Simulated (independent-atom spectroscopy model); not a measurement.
## X-ray reflectivity of WO₃ / IrO₂ / Si

Calculated: specular X-ray reflectivity by Parratt recursion with Névot-Croce roughness and Henke factors; no beam divergence or background; θ is the grazing angle of incidence, not 2θ. Photon energy 8047.8 eV; layers from the top.

```
layer  density (g/cm³)  thickness (nm)  roughness of its top (nm)
  WO₃             6.42            10.7                       0.36
 IrO₂            10.12            7.41                       0.19
   Si             2.33       substrate                       0.63
```

```
θ (°)  log₁₀ R
  0.1    -0.02
 0.15    -0.03
  0.2    -0.04
 0.25    -0.06
  0.3    -0.10
 0.35    -0.23
  0.4    -0.86
 0.45    -1.11
  0.5    -0.88
 0.55    -1.17
  0.6    -2.06
 0.65    -2.99
  0.7    -2.27
 0.75    -2.60
  0.8    -3.71
 0.85    -2.54
  0.9    -2.26
 0.95    -2.37
    1    -2.85
 1.05    -4.19
  1.1    -3.40
 1.15    -3.09
  1.2    -3.25
 1.25    -3.66
  1.3    -3.62
 1.35    -3.40
  1.4    -3.48
 1.45    -3.96
  1.5    -5.32
 1.55    -4.01
  1.6    -3.66
 1.65    -3.67
  1.7    -3.92
 1.75    -4.35
  1.8    -4.66
 1.85    -4.76
  1.9    -5.20
 1.95    -5.39
    2    -4.60
 2.05    -4.29
  2.1    -4.24
 2.15    -4.41
  2.2    -4.84
 2.25    -5.85
  2.3    -6.06
 2.35    -5.31
  2.4    -5.07
 2.45    -4.94
  2.5    -4.88
 2.55    -4.92
  2.6    -5.12
 2.65    -5.61
  2.7    -6.82
 2.75    -5.88
  2.8    -5.41
 2.85    -5.25
  2.9    -5.25
 2.95    -5.37
    3    -5.60
 3.05    -6.01
```

The reflectivity stays below one half from 0.4° on. Away from its ends the grid shows 9 minima deeper than 0.02 in log₁₀ R, and log₁₀ R is -6.0 at 3.05°.
